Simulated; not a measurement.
What DFT gives for BaFeO$_{3}$

```yaml
crystal:
  lattice:
    - [3.97491, 0.00000, 0.00000]
    - [0.00000, 3.97491, 0.00000]
    - [0.00000, 0.00000, 3.97491]
  atoms:
    - { symbol: Ba, position: [0.50000, 0.50000, 0.50000] }
    - { symbol: Fe, position: [0.00000, 0.00000, 0.00000] }
    - { symbol: O, position: [0.00000, 0.00000, 0.50000] }
    - { symbol: O, position: [0.50000, 0.00000, 0.00000] }
    - { symbol: O, position: [0.00000, 0.50000, 0.00000] }
```

Level: PBEsol, spin-orbit coupling; 420 eV; 6×6×6 Γ-centred mesh; fermi-dirac occupations (width 0.0271 eV); the program, fixed geometry.

Magnetic state (reached from a saved solution, and it need not be the lowest): Fe2 along (0.00, 0.00, 1.00).

(1) How is the charge shared?

(2) Metal or insulator?

(3) What does the stress say?

(4) How large are the moments?

Origin: a known structure type with other elements, at an estimated volume, so it need not be a known compound. Caveats: semilocal functionals often miss the gap of such magnets; the SCF threshold is loose for a stress.

## Answers

(1) Bader charges in e: Ba +1.55, Fe +1.69, O -1.08. In the mean Fe gives up most and O takes most.

(2) It is a metal, with about 1.4 states/eV a cell as the mean within 0.25 eV of the Fermi level, mostly O p (54 %) and Fe d (41 %).

(3) The pressure is -8.5 GPa (compression positive), so with the atoms held at these fractions the cell would first shrink.

(4) Fe2 3.12 μB of spin moment in Bader basins; net size 3.83 μB a cell.

The run behind this (5 atoms in its input) needed 83 s of wall time on 2 threads (processor not recorded). The program was a development build.
